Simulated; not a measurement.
Cr2O3:
```
Cr2O3
1.0
    2.42093     1.39772     4.57707
   -2.42093     1.39772     4.57707
    0.00000    -2.79545     4.57707
Cr O
4 6
Direct
  0.65631   0.65631   0.65631
  0.34369   0.34369   0.34369
  0.84369   0.84369   0.84369
  0.15631   0.15631   0.15631
  0.06535   0.75000   0.43465
  0.93465   0.25000   0.56535
  0.75000   0.43465   0.06535
  0.25000   0.56535   0.93465
  0.43465   0.06535   0.75000
  0.56535   0.93465   0.25000
```
The run is spin-polarised; directions of the spins, atom by atom: ↓ ↑ ↑ ↓ 0 0 0 0 0 0.

Relaxed with PBEsol.

Q: Give the optical modes at the zone centre with their infrared activity from DFPT, PBEsol in a plane-wave PAW code.

A: Transverse frequencies, without the LO–TO term; a row sums one degenerate level.

| ω (cm⁻¹) | degeneracy | IR ((D/Å)²/amu) | activity |
|---|---|---|---|
| 234 | 2 | 0.00 | IR-inactive |
| 250 | 1 | 0.00 | IR-inactive |
| 263 | 1 | 0.00 | IR-inactive |
| 302 | 2 | 0.37 | IR |
| 310 | 2 | 0.00 | IR-inactive |
| 372 | 2 | 0.00 | IR-inactive |
| 386 | 1 | 11.23 | IR |
| 401 | 1 | 0.00 | IR-inactive |
| 426 | 2 | 0.52 | IR |
| 453 | 1 | 0.00 | IR-inactive |
| 502 | 2 | 0.00 | IR-inactive |
| 512 | 2 | 69.21 | IR |
| 515 | 1 | 0.00 | IR-inactive |
| 536 | 1 | 55.01 | IR |
| 575 | 1 | 0.00 | IR-inactive |
| 599 | 2 | 0.00 | IR-inactive |
| 626 | 2 | 31.88 | IR |
| 644 | 1 | 0.00 | IR-inactive |

Q: How high does the top mode go among those that the LO–TO term moves?

A: 667 cm⁻¹ for q along x, 667 cm⁻¹ for q along y, 632 cm⁻¹ for q along z.

Space group R-3c (corundum). The PBEsol relaxation kept the symmetry of its start, as lowered by the spin order. The final state is antiferromagnetic, chosen from 5 collinear starts compared on coarse meshes (ties went to the first, and starts can fall back to one state), not a proven ground state. Textbook magnetic order: antiferromagnetic. No Hubbard U is applied.

Potentials: the later of the program's two PAW sets.
